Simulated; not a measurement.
TiPbO3:
```cif
data_O3PbTi
_chemical_formula_sum 'Ti1 Pb1 O3'
_space_group_name_H-M_alt 'P4mm'
_space_group_IT_number 99
_space_group_name_Hall 'P 4 -2'
_cell_length_a 3.85877
_cell_length_b 3.85877
_cell_length_c 4.26962
_cell_angle_alpha 90.000
_cell_angle_beta 90.000
_cell_angle_gamma 90.000
loop_
_atom_site_label
_atom_site_type_symbol
_atom_site_symmetry_multiplicity
_atom_site_Wyckoff_symbol
_atom_site_fract_x
_atom_site_fract_y
_atom_site_fract_z
_atom_site_occupancy
Ti1 Ti 1 b 0.50000 0.50000 0.58316 1
Pb1 Pb 1 a 0.00000 0.00000 0.12350 1
O1 O 2 c 0.00000 0.50000 0.49396 1
O2 O 1 b 0.50000 0.50000 0.99563 1
```

Relaxed with PBEsol.

Decompose the optical modes at the zone centre into irreducible representations, and say which are infrared and Raman allowed.

Point group 4mm: Γ_opt = 3A1 + B1 + 4E. Infrared: A1, E. Raman: A1, B1, E.

Assign frequencies (DFPT, PBEsol (plane waves, PAW); without the LO–TO term).

E 94, A1 156, E 215, E 273, B1 276, A1 367, E 499, A1 677 cm⁻¹.

Subscripts of B labels follow the axes of the standard setting.

The PBEsol relaxation kept the symmetry of its start. No spin polarisation was allowed. Scalar-relativistic: spin–orbit coupling is off unless named, which matters more the heavier the elements.

Potentials: the earlier of the program's two PAW sets. The files were generated under PBE; for other functionals the program regenerates the frozen cores, and for LDA and PBEsol the local potential too.
